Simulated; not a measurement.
⁵¹V NMR of the central transition in Li3VO3F2

Cell: a Materials Project structure (computed, not necessarily an observed phase).

```cif
data_Li3VO3F2
_symmetry_space_group_name_H-M 'Cc'
_symmetry_Int_Tables_number 9
_cell_length_a 9.0733
_cell_length_b 5.7488
_cell_length_c 8.0686
_cell_angle_alpha 90.000
_cell_angle_beta 97.460
_cell_angle_gamma 90.000
loop_
_atom_site_label
_atom_site_type_symbol
_atom_site_symmetry_multiplicity
_atom_site_Wyckoff_symbol
_atom_site_fract_x
_atom_site_fract_y
_atom_site_fract_z
Li1 Li 4 a 0.4084 0.1631 0.5641
Li2 Li 4 a 0.6058 0.1783 0.9322
Li5 Li 4 a 0.7974 0.1743 0.3689
V V 4 a 0.4986 0.3296 0.2461
O9 O 4 a 0.4916 0.3706 0.7533
O10 O 4 a 0.4142 0.1864 0.0717
O12 O 4 a 0.5810 0.1672 0.4127
F15 F 4 a 0.1925 0.1840 0.6533
F17 F 4 a 0.8121 0.1694 0.8645
```

One atom of each set is listed; the run and its k-mesh use a cell of 18 atoms with edges of 5.37, 5.37, 8.07 Å.

Computed with an electronic-structure code: DFT, r2SCAN, plane waves and PAW, scalar-relativistic, 500 eV cutoff, Γ-centred 5×5×3 k-points, Fermi–Dirac smearing 0.02 eV.

⁵¹V has I = 7/2 and Q = -52.00 mb (Pyykkö 2018); at 18.8 T its Larmor frequency is ν₀ = 210.8 MHz. Only the quadrupole interaction is simulated: positions count from each site's isotropic chemical shift, and J coupling is left out, as are shift anisotropy and dipolar coupling, which fast spinning averages.

Simulated pattern of one V site (fast magic-angle spinning, Gaussian broadening 0.3 kHz):

```
offset (kHz)  height
      -8.936       0
      -8.569       4
      -8.203       6
      -7.836       7
      -7.470       7
      -7.103       7
      -6.736       8
      -6.370       8
      -6.003       9
      -5.636      38
      -5.270      78
      -4.903      74
      -4.536      55
      -4.170      50
      -3.803      48
      -3.436      47
      -3.070      48
      -2.703      51
      -2.337      57
      -1.970      71
      -1.603     100
      -1.237      78
      -0.870      25
      -0.503       0
```

Task: Which |C_Q| and η does the pattern imply?

Result: The pattern spans 7.69 kHz before broadening and its centre of gravity is at -3.45 kHz, which fixes P_Q; the places of the horns and steps fix η. That gives P_Q = 16.9 MHz, |C_Q| = 16.8 MHz and η = 0.13. The sign of C_Q can't be read from the pattern.

At this cell the r2SCAN pressure is -7 GPa, so with r2SCAN the cell would shrink if it were relaxed. The entry's cell may itself be off. The largest force is 1.3 eV/Å, so the atoms aren't at the calculated equilibrium and relaxing them would move these values.

The run behind this (18 atoms in its input) took 1.7 min (wall time) on one thread of Intel Xeon Platinum 8259CL (Skylake/Cascade Lake). Command: `dft run input.yaml --threads 1 --pin off --max-ram 2560MiB --backend cpu --events-out ev --progress --plain --runs-dir out`. The host was shared, so the time is rough. The program was a development build.
